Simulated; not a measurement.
Task: SiRu (CsCl type, Pm-3m) is relaxed with the unnamed program at the LDA level (PAW). What lattice parameters of the conventional cell result?

Result: a = 2.893 Å.

Task: Is it a metal or does it have a gap at this level?

Result: No gap at this level.

The workflow started from a Materials Project entry (that database holds measured and hypothetical structures alike); the Crystallography Open Database copy checked does not list it. Whether it is the stable phase at ambient conditions was not checked. The LDA relaxation kept the symmetry of its start; whether a distortion lowers the energy is not shown. No spin polarisation was allowed. Scalar-relativistic: spin–orbit coupling is off unless named, which matters more the heavier the elements.

Potentials: the earlier of the program's two PAW sets. The files were generated under PBE; for other functionals the program regenerates the frozen cores, and for LDA and PBEsol the local potential too.
